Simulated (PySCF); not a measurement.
**Data sheet of C2H6IIn (SMILES [CH3][In]([CH3])[I])**

| quantity | value | level | conditions |
|---|---|---|---|
| dipole moment | 3.54 D | PBE/def2-TZVP, PySCF | [1] |
| dipole moment | 3.72 D | ωB97X/def2-TZVP, PySCF | [1] |
| highest occupied level | -5.81 eV | PBE/def2-TZVP, PySCF | [1] |
| highest occupied level | -9.10 eV | ωB97X/def2-TZVP, PySCF | [1] |
| mean static polarisability | 103 bohr³ | PBE/def2-TZVP, PySCF | [1] |
| mean static polarisability | 97.8 bohr³ | ωB97X/def2-TZVP, PySCF | [1] |
| orbital gap | 3.69 eV | PBE/def2-TZVP, PySCF | [1] |
| orbital gap | 9.36 eV | ωB97X/def2-TZVP, PySCF | [1] |

[1] gas phase, geometry PBE-D3(BJ)/def2-SVP.

Levels differ between rows, so values are not all on one footing.
